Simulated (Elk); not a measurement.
Doping CdPd through the nuclear charge of Pd

In a virtual crystal each site holds one averaged atom with a fractional nuclear charge, a model of a random alloy or of doping without local disorder.

The cell is held:

```
cell (Å)
  3.0276 0.0000 0.0000
  0.0000 3.0276 0.0000
  0.0000 0.0000 3.6310
atom  nuclear charge  fractional position
  1  48.00  0.0000 0.0000 0.0000
  2  46.00  0.5000 0.5000 0.5000
```

The cell is entry 1524979 of the Crystallography Open Database, unrelaxed.

Computed with Elk 11.2.3 (with local patches); functional PBEsol, scalar-relativistic. Settings: a Γ-centred 10×10×9 k mesh, Fermi–Dirac smearing of 0.054 eV, R·Kmax = 7.5, lmax = 8, sphere radii Cd 2.51, Pd 2.51 bohr, no spin polarisation. Methods: all-electron APW+lo with Dirac cores.

Elk's basis wasn't converged run by run.

Atom 2 changes charge, and the electrons follow. A fractional atom takes the basis of the next heavier element. The Cd 4s level counts as depth below the Fermi level (valence top where gapped). N(EF) comes from the interpolated density of states, gaps from the mesh and a band path.

```csv
charges,gap (eV),"N(EF), interpolated DOS (states/eV/atom)","sphere electrons − Z, atom 2",interstitial electrons,Cd 4s (eV)
45.60 (Rh–Pd),0.00,?,-1.150,2.572,101.98
46.10 (Pd–Ag),0.00,0.29,-1.110,2.536,102.43
46.30 (Pd–Ag),0.00,0.34,-1.098,2.524,?
46.49 (Pd–Ag),0.00,0.33,-1.098,2.519,102.73
host + 0.49 e on a uniform background,0.00,0.38,-0.942,2.731,103.32
```

Task: Give the missing entry: row "45.60 (Rh–Pd)", column "N(EF), interpolated DOS (states/eV/atom)".

Result: 0.35.

Task: What belongs in the row "46.30 (Pd–Ag)", column "Cd 4s (eV)"?

Result: 102.51.

Task: One more run of the series gave gap (eV) = 0.00, N(EF), interpolated DOS (states/eV/atom) = 0.26, sphere electrons − Z, atom 2 = -1.117, interstitial electrons = 2.543, Cd 4s (eV) = 102.40. Which charges did it have?

Result: 46.00 (Pd). This is the case that was computed; others weren't tested.

Task: Test the rigid-band picture on the row 46.10 (Pd–Ag).

Result: It adds 0.10 electrons a cell. With a mean N(EF) of 0.55 states/eV a cell, rigid bands would move the Fermi level by +0.18 eV. The Cd 4s level deepens by +0.03 eV. The two needn't agree, since the added charge also shifts the potential at the watched atom.

Timing: 6 timed runs behind this (inputs of 2 atoms) needed 35 to 37 s of wall time each (median 36 s), on one thread of Arm Neoverse V1. Launch command: `OMP_NUM_THREADS=1 elk`. The machines were shared with other jobs.
